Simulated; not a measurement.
Relaxed structure of SiH2Cl2 on the (100) surface of TiB2, one molecule per 38.2 Å² (the molecule's atoms stand last):

```yaml
crystal:
  lattice:
    - [6.00746, 0.00000, 0.00000]
    - [0.00000, 6.36331, 0.00000]
    - [0.00000, 0.00000, 27.31741]
  atoms:
    - { symbol: B, position: [0.50000, 0.25000, 0.29285] }
    - { symbol: B, position: [0.50000, 0.75000, 0.29285] }
    - { symbol: B, position: [0.00000, 0.25000, 0.29285] }
    - { symbol: B, position: [0.00000, 0.75000, 0.29285] }
    - { symbol: Ti, position: [0.25000, 0.00000, 0.32460] }
    - { symbol: Ti, position: [0.25000, 0.50000, 0.32460] }
    - { symbol: Ti, position: [0.75000, 0.00000, 0.32460] }
    - { symbol: Ti, position: [0.75000, 0.50000, 0.32460] }
    - { symbol: B, position: [0.50000, 0.25000, 0.35634] }
    - { symbol: B, position: [0.50000, 0.75000, 0.35634] }
    - { symbol: B, position: [0.00000, 0.25000, 0.35634] }
    - { symbol: B, position: [0.00000, 0.75000, 0.35634] }
    - { symbol: B, position: [0.75000, 0.25000, 0.38808] }
    - { symbol: B, position: [0.75000, 0.75000, 0.38808] }
    - { symbol: B, position: [0.25000, 0.25000, 0.38808] }
    - { symbol: B, position: [0.25000, 0.75000, 0.38808] }
    - { symbol: Ti, position: [0.49995, 0.99992, 0.42038] }
    - { symbol: Ti, position: [0.49998, 0.49999, 0.42038] }
    - { symbol: Ti, position: [0.00003, 0.99995, 0.42038] }
    - { symbol: Ti, position: [0.00000, 0.49996, 0.42037] }
    - { symbol: B, position: [0.74995, 0.25001, 0.45216] }
    - { symbol: B, position: [0.74996, 0.74987, 0.45223] }
    - { symbol: B, position: [0.24998, 0.25002, 0.45223] }
    - { symbol: B, position: [0.25002, 0.74987, 0.45226] }
    - { symbol: B, position: [0.99987, 0.25002, 0.48386] }
    - { symbol: B, position: [0.00006, 0.74991, 0.48393] }
    - { symbol: B, position: [0.50003, 0.25004, 0.48388] }
    - { symbol: B, position: [0.49998, 0.74999, 0.48398] }
    - { symbol: Ti, position: [0.75007, 0.00012, 0.51840] }
    - { symbol: Ti, position: [0.75006, 0.49977, 0.51855] }
    - { symbol: Ti, position: [0.24987, 0.00011, 0.51850] }
    - { symbol: Ti, position: [0.24993, 0.49972, 0.51874] }
    - { symbol: B, position: [0.99941, 0.24899, 0.54536] }
    - { symbol: B, position: [0.99979, 0.74937, 0.54548] }
    - { symbol: B, position: [0.50074, 0.24896, 0.54539] }
    - { symbol: B, position: [0.50056, 0.74964, 0.54554] }
    - { symbol: Cl, position: [0.04185, 0.86316, 0.66749] }
    - { symbol: Si, position: [0.34700, 0.71781, 0.67320] }
    - { symbol: Cl, position: [0.30846, 0.39978, 0.66356] }
    - { symbol: H, position: [0.49324, 0.79865, 0.63348] }
    - { symbol: H, position: [0.43455, 0.75615, 0.72326] }
```

Computed with DFT PBE+D3(BJ), scalar-relativistic, plane waves, PAW. Cutoff 420 eV; k points 3×3×1 on the computed 41-atom cell (Γ-centred); Gaussian smearing, width 0.10 eV; no spin polarisation. A dipole correction removes the field between periodic images along c.

The slab and the molecular layer are also computed alone at these places.

Task: How does the adsorption energy per molecule split into interaction and deformation?

Result: E_ads = -0.492 eV: interaction of the rigid parts -0.400 eV, deformation of the slab +0.008 eV, deformation of the molecule with its lateral interactions -0.100 eV.

Task: How much charge moves across the plane at z = 16.10 Å, midway between slab and molecule?

Result: About 0.03 electrons a cell move down to the slab; half the integral of |Δρ| is 0.07 e.

Task: How does the density difference (whole less rigid parts, positive where electrons gather), summed over the plane, run along c?

Result: (z (Å), Δρ (e/Å)): (6.12, 0.000), (6.40, 0.000), (6.54, 0.000), (6.83, 0.000), (7.11, 0.000), (7.26, 0.000), (7.54, 0.000), (7.68, 0.000), (7.97, 0.000), (8.25, 0.001), (8.39, 0.001), (8.68, 0.000), (8.96, 0.000), (9.11, 0.001), (9.39, 0.001), (9.67, 0.000), (9.82, -0.001), (10.10, -0.001), (10.24, -0.001), (10.53, 0.000), (10.81, 0.000), (10.96, 0.001), (11.24, 0.000), (11.52, -0.002), (11.67, 0.000), (11.95, 0.002), (12.24, 0.000), (12.38, 0.000), (12.66, -0.001), (12.81, -0.001), (13.09, 0.001), (13.37, 0.002), (13.52, 0.002), (13.80, -0.001), (14.09, -0.007), (14.23, -0.006), (14.51, 0.009), (14.80, 0.022), (14.94, 0.024), (15.22, 0.022), (15.51, 0.018), (15.65, 0.018), (15.94, 0.019), (16.08, 0.019), (16.36, 0.016), (16.65, 0.000), (16.79, -0.011), (17.07, -0.035), (17.36, -0.047), (17.50, -0.043), (17.78, -0.017), (18.07, 0.005), (18.21, 0.008), (18.50, -0.002), (18.64, -0.006), (18.92, -0.007), (19.21, -0.004), (19.35, -0.002), (19.63, 0.000), (19.92, 0.001), (20.06, 0.002), (20.35, 0.001), (20.63, 0.001), (20.77, 0.001), (21.06, 0.001), (21.20, 0.000), (21.48, 0.000), (21.77, 0.000), (21.91, 0.000), (22.20, 0.000)

Wall times, where recorded: PBE+D3(BJ) cell relaxation (3 atoms), 9.6 s; PBE+D3(BJ) single point (3 runs, 5 to 41 atoms), 3.5 to 35 s each; PBE+D3(BJ) relaxation (4 runs, 5 to 41 atoms), 11 s to 20 min each. They ran on 4 threads of Arm Neoverse V1 or Arm Neoverse V2. Launch command of the longest: `dft run input.yaml --threads 4 --pin off --max-ram 10240MiB --backend cpu --events-out ev --progress --plain --runs-dir out`. This isn't a like-for-like benchmark. The hosts were shared, so the times are rough. The program was a development build.
